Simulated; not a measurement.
SiO2:
```xyz
6
Lattice="-2.4730 2.4730 3.6568 2.4730 -2.4730 3.6568 2.4730 2.4730 -3.6568" Properties=species:S:1:pos:R:3 pbc="T T T"
Si     0.0000     0.0000     0.0000
Si     0.0000     2.4730     1.8284
O      0.4856     1.2365     0.9142
O     -1.2365     1.9874     2.7426
O     -0.4856     3.7095     0.9142
O      1.2365     2.9586     2.7426
```

Relaxed with r²SCAN.

Q: Give charges and volumes of the independent atoms from Bader basins, the unnamed program at the r²SCAN level (PAW).

A: 

```
atom  Bader charge (e)  Bader volume (Å³)
----  ----------------  -----------------
Si1              +3.37                2.7
O3               -1.68               18.9
```

The basin volumes of the six atoms add up to less than the cell volume of 89.5 Å³. Space group I-42d. The first step of the workflow began from a Materials Project structure, measured or hypothetical; the Crystallography Open Database copy checked does not list it. It is not the phase usual at ambient conditions (space group No. 92, 152, 154). The cell was relaxed with r²SCAN under the symmetry of its start; its stability against distortions is not shown here.

Potentials: the later of the program's two PAW sets.
